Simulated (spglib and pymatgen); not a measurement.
**MnNi₃: a form to analyse**

MnNi3 is taken in the cubic space group Pm-3m (No. 221), the Cu3Au type structure, Pearson symbol cP4. Cell: a = 3.543 Å, b = 3.543 Å, c = 3.543 Å, α = 90.00°, β = 90.00°, γ = 90.00°. Mn on 1a has 12 Ni at 2.506 Å (cuboctahedral). Ni on 3c is surrounded by 8 Ni at 2.506 Å and 4 Mn at 2.506 Å (cuboctahedral). (Neighbours: up to the widest gap in distance over summed covalent radii, below 1.35, at either atom.)

Question: Which lines does a powder of this crystal give with Mo Kα radiation (λ = 0.71073 Å)?

Answer: Simulated powder pattern, Mo Kα, λ = 0.71073 Å (kinematic, ideal powder, no thermal factors, no anomalous dispersion; the 30 strongest lines at most, above 1 %, up to 2θ = 45°):

```csv
2θ (°),I/Imax (%),hkl
20.01,100,(111)
23.14,49,(200)
32.96,30,(220)
38.86,32,(311)
40.66,9.0,(222)
```

Structure: Materials Project mp-11501, relaxed with DFT. Analysis: spglib and pymatgen, 0.01 Å.
